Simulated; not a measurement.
KF (rock salt, Fm-3m) under volume change, the unnamed program at the LDA level (PAW), scaled uniformly.

| V (Å³/atom) | E − E(relaxed) (meV/atom) | P (GPa) | gap on the k-mesh (eV) |
|---|---|---|---|
| 15.651 | 22.8 | 5.21 | 6.93 |
| 16.167 | 9.5 | 3.14 | 6.74 |
| 16.683 | 2.2 | 1.42 | 6.55 |
| 17.199 | 0.0 | -0.01 | 6.37 |
| 17.715 | 2.0 | -1.21 | 6.20 |
| 18.231 | 7.6 | -2.21 | 6.04 |
| 18.747 | 16.0 | -3.04 | 5.90 |

Question: What does a third-order Birch–Murnaghan fit give for V₀, B₀ and B′?

Answer: V₀ = 17.19 Å³/atom, B₀ = 43.7 GPa, B′ = 5.0.

Question: How does the gap respond to pressure near equilibrium?

Answer: dE_g/d ln V ≈ -5.7 eV, so dE_g/dP = −(dE_g/d ln V)/B₀ ≈ 130 meV/GPa (for the gap sampled on this mesh).

The cell was relaxed with LDA under the symmetry of its start; phonons on a q-mesh show no instability.

Potentials: the later of the program's two PAW sets.
